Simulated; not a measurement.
SnO2:
```xyz
6
Lattice="3.5573 0.0000 0.0000 0.0000 3.5573 0.0000 0.0000 0.0000 5.4003" Properties=species:S:1:pos:R:3 pbc="T T T"
Sn     0.0000     0.0000     0.0000
Sn     1.7786     1.7786     2.7002
O      0.0000     1.7786     0.9834
O      0.0000     1.7786     3.6836
O      1.7786     0.0000     1.7167
O      1.7786     0.0000     4.4169
```

Relaxed with PBEsol. Special points in fractions of this cell's reciprocal vectors: Γ (0.000, 0.000, 0.000); X (0.000, 0.500, 0.000); M (0.500, 0.500, 0.000); Z (0.000, 0.000, 0.500); R (0.000, 0.500, 0.500); A (0.500, 0.500, 0.500).

Question: List the band energies nearest the valence-band maximum at these points for PBEsol (plane waves, PAW).

Answer: In eV from the valence-band maximum; about four levels below and three above (degenerate sets whole), none deeper than 8.9 eV; … stands for higher levels left out; points with the same levels are listed once.

| k | below | above |
|---|---|---|
| Γ | -0.78 -0.53 -0.10 -0.10 | 0.94 4.06 7.28 |
| X | -1.19 -1.19 -0.48 -0.48 | 4.54 4.54 7.74 7.74 |
| M | -0.38 -0.38 0.00 0.00 | 5.52 5.52 7.38 7.38 |
| Z | -1.10 -1.10 -0.06 -0.06 | 3.50 3.50 6.42 6.42 |
| R | -1.34 -1.34 -1.32 -1.32 | 4.83 4.83 8.40 8.40 |
| A | -0.40 -0.40 -0.35 -0.35 | 5.91 5.91 … |

Space group P4_2/nmc. The cell is a constructed one: a structure type filled with these elements; neither database checked (COD, Materials Project) lists it. It is not the phase usual at ambient conditions (space group No. 136). Symmetry was held in the PBEsol relaxation. At this level the phase is dynamically unstable (imaginary phonons). Spin–orbit coupling is left out wherever it is not named.

Potentials: the earlier of the program's two PAW sets. The files were generated under PBE; for other functionals the program regenerates the frozen cores, and for LDA and PBEsol the local potential too.
